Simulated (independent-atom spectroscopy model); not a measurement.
# X-ray reflectivity of B₄C / GaAs

Calculated: specular X-ray reflectivity by Parratt recursion with Névot-Croce roughness and Henke factors; no beam divergence or background; θ is the grazing angle of incidence, not 2θ. Photon energy 10000 eV; layers from the top.

```
layer  density (g/cm³)  thickness (nm)  roughness of its top (nm)
  B₄C             2.43            4.86                       0.76
 GaAs             5.32       substrate                        0.5
```

(θ (°), log₁₀ R): (0.100, 0.00), (0.150, -0.01), (0.200, -0.02), (0.250, -0.49), (0.300, -1.66), (0.350, -2.58), (0.400, -3.76), (0.450, -3.59), (0.500, -3.23), (0.550, -3.11), (0.600, -3.10), (0.650, -3.16), (0.700, -3.26), (0.750, -3.40), (0.800, -3.58), (0.850, -3.79), (0.900, -4.04), (0.950, -4.35), (1.000, -4.72), (1.050, -5.16), (1.100, -5.54), (1.150, -5.53), (1.200, -5.36), (1.250, -5.24), (1.300, -5.20), (1.350, -5.21), (1.400, -5.26), (1.450, -5.36), (1.500, -5.48), (1.550, -5.64), (1.600, -5.82), (1.650, -6.02), (1.700, -6.22), (1.750, -6.42), (1.800, -6.58), (1.850, -6.68), (1.900, -6.75), (1.950, -6.80), (2.000, -6.85), (2.050, -6.92)

The reflectivity stays below one half from 0.25° on. Away from its ends the grid shows 2 minima deeper than 0.02 in log₁₀ R, and log₁₀ R is -6.9 at 2.05°.
